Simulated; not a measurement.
ZrO₂ in space group P4_2/nmc (No. 137; Zr on 2a, O on 4d) at seven volumes, plane-wave PAW PBEsol, shape and atoms relaxed at each. One row is withheld.

```
V (Å³/atom)  P (GPa)  gap on the k-mesh (eV)
-----------  -------  ----------------------
10.092         22.50                    3.86
10.424         13.53                    3.96
10.757          6.11                    4.00
11.090          0.00                    4.02
11.423         -4.98                    3.99
11.755         -8.95                    3.98
12.088             ?                       ?
```

Task: Fit the shown pressures and predict the withheld one.

Result: P = (3/2)B₀(x^(7/2) − x^(5/2))[1 + (3/4)(B′ − 4)(x − 1)] with x = (V₀/V)^(2/3). Least squares on the six rows gives V₀ = 11.091 Å³/atom, B₀ = 182 GPa, B′ = 5.69. At V = 12.088, x = 0.9442 and P = -12.26 GPa. The run itself gave -12.05 GPa.

Task: Do the same for the gap.

Result: A parabola in y = ln(V/V₀) gives E_g = 4.02 + (0.1)y + (-16)y² eV; at y = 0.0861 that is 3.91 eV. The run gave 3.97 eV, so the parabola does not carry beyond the fitted volumes. The band edges may move to other bands or points, or the gap may need a higher-order curve; these rows do not tell which.

This is a known high-temperature phase of the composition, computed here at zero pressure and temperature. The cell was relaxed with PBEsol under the symmetry of its start; whether a distortion lowers the energy is not shown. The run is not spin-polarised. Scalar-relativistic: spin–orbit coupling is off unless named, which matters more the heavier the elements.

Potentials: the earlier of the program's two PAW sets. The files were generated under PBE; for other functionals the program regenerates the frozen cores, and for LDA and PBEsol the local potential too.
